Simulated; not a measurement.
BaAl4:
```
BaAl4
1.0
   -2.28322     2.28322     5.66639
    2.28322    -2.28322     5.66639
    2.28322     2.28322    -5.66639
Ba Al
1 4
Direct
  0.00000   0.00000   0.00000
  0.25000   0.75000   0.50000
  0.75000   0.25000   0.50000
  0.38056   0.38056   0.00000
  0.61944   0.61944   0.00000
```

Relaxed with r²SCAN. Special points in fractions of this cell's reciprocal vectors: Γ (0.000, 0.000, 0.000); X (0.000, 0.000, 0.500); P (0.250, 0.250, 0.250); N (0.000, 0.500, 0.000); M (0.500, 0.500, -0.500); S (0.291, 0.709, -0.291); S0 (-0.291, 0.291, 0.291); R (-0.081, 0.081, 0.500); G (0.500, 0.500, -0.081).

### Question
List the band energies nearest the Fermi level at these points for r²SCAN in a plane-wave PAW code.

### Answer
In eV from the Fermi level; about four levels below and three above (degenerate sets whole), none deeper than 8.9 eV; points with the same levels are listed once.

```tsv
k	below	above
Γ	-2.45 -2.45 -1.60 -0.45	0.67 0.67 1.13
X	-5.31 -3.06 -1.99 -1.64	1.18 2.30 2.33
P	-5.45 -2.78 -1.80 -1.80	0.25 2.84 2.84
N	-1.46 -0.56 -0.52 -0.04	1.10 1.25 1.29
M	-2.23 -2.23 -0.40 -0.03	0.99 0.99 1.86
S	-2.06 -1.63 -1.28 -0.16	0.27 0.96 1.72
R	-4.33 -3.11 -1.90 -1.71	1.04 2.24 2.38
```

Space group I4/mmm. The first step of the workflow began from a Materials Project structure, measured or hypothetical; the Crystallography Open Database copy checked does not list it. Whether it is the stable phase at ambient conditions was not checked. The cell was relaxed with r²SCAN under the symmetry of its start; whether a distortion lowers the energy is not shown. Scalar-relativistic: spin–orbit coupling is off unless named, which matters more the heavier the elements.

Potentials: the later of the program's two PAW sets.
